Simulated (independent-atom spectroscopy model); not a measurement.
## X-ray reflectivity of ZnO / BN / Rh / Ta / MgO

Model calculation of the specular X-ray reflectivity by Parratt recursion with Névot-Croce roughness and Henke factors; no beam divergence or background; θ is the grazing angle of incidence, not 2θ. Photon energy 10000 eV; layers from the top.

```csv
layer,density (g/cm³),thickness (nm),roughness of its top (nm)
ZnO,5.24,5.12,0.64
BN,1.81,35.2,0.6
Rh,11.1,27.6,0.5
Ta,14.99,2.72,0.54
MgO,3.58,substrate,0.43
```

(θ (°), log₁₀ R): (0.060, -0.02), (0.070, -0.03), (0.080, -0.03), (0.090, -0.04), (0.100, -0.05), (0.110, -0.05), (0.120, -0.06), (0.130, -0.07), (0.140, -0.08), (0.150, -0.09), (0.160, -0.12), (0.170, -0.27), (0.180, -0.05), (0.190, -0.09), (0.200, -0.14), (0.210, -0.22), (0.220, -0.43), (0.230, -0.09), (0.240, -0.07), (0.250, -0.10), (0.260, -0.15), (0.270, -0.22), (0.280, -0.34), (0.290, -0.25), (0.300, -0.10), (0.310, -0.10), (0.320, -0.13), (0.330, -0.19), (0.340, -0.29), (0.350, -0.44), (0.360, -0.44), (0.370, -0.43), (0.380, -0.57), (0.390, -0.54), (0.400, -0.56), (0.410, -0.85), (0.420, -1.72), (0.430, -3.53), (0.440, -2.92), (0.450, -1.44), (0.460, -0.97), (0.470, -0.87), (0.480, -1.04), (0.490, -1.52), (0.500, -2.43), (0.510, -2.35), (0.520, -2.58), (0.530, -2.18), (0.540, -1.54), (0.550, -1.30), (0.560, -1.33), (0.570, -1.61), (0.580, -2.25), (0.590, -3.50), (0.600, -2.98), (0.610, -2.98), (0.620, -2.40), (0.630, -1.91), (0.640, -1.71), (0.650, -1.73)

The reflectivity stays below one half from 0.35° on. Away from its ends the grid shows 8 minima deeper than 0.02 in log₁₀ R, and log₁₀ R is -1.7 at 0.65°.
